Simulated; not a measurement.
One crystal and one scan (scan of one atom of the cell) at two levels, PBE-D3(BJ) (plane waves to 420 eV, PAW, scalar-relativistic) and r2SCAN+rVV10 (plane waves to 500 eV, PAW, scalar-relativistic), each from its own relaxed cell and on its own mesh.

The crystal is ZrS2 (CdI2 type); one S atom of a 3-atom cell moves by s along Cartesian [110], with its periodic images.

The energy includes the smearing's −TS. ZrS2 is run without spin polarisation. ZrS2 was relaxed with its symmetry unable to fall. Both scans cover s from -0.510 to 0.510 Å.

```csv
quantity,run 1,run 2
Lattice constant a (Å),3.674,3.635
Lattice constant c (Å),5.860,5.720
Relaxed volume (Å³/atom),22.84,21.81
"Band gap of the relaxed cell, no spin-orbit coupling (eV)",1.17,0.66
Energy at s = 0.510 Å (meV/cell),488,462
Force along the line at s = -0.510 Å (eV/Å),3.861,3.782
Force constant k = d²E/ds² at s = 0 (finite differences) (eV/Å²),4.76,4.51
```

Question: Which run is which level?

Answer: Run 2 is PBE-D3(BJ), run 1 is r2SCAN+rVV10. PBE-D3(BJ) gives the lower value for: lattice constant a; lattice constant c; relaxed volume; band gap of the relaxed cell, no spin-orbit coupling; energy at s = 0.510 Å; force along the line at s = -0.510 Å; force constant k = d²E/ds² at s = 0. Both give the same symmetry of the curve: not even: the negative side lies higher at ±0.510 Å. Neither level is exact: the differences show how much the result hangs on the functional.

(A displaced cell: forces are minus the slopes of the energy, force constants its curvatures, and phonons follow from these.)
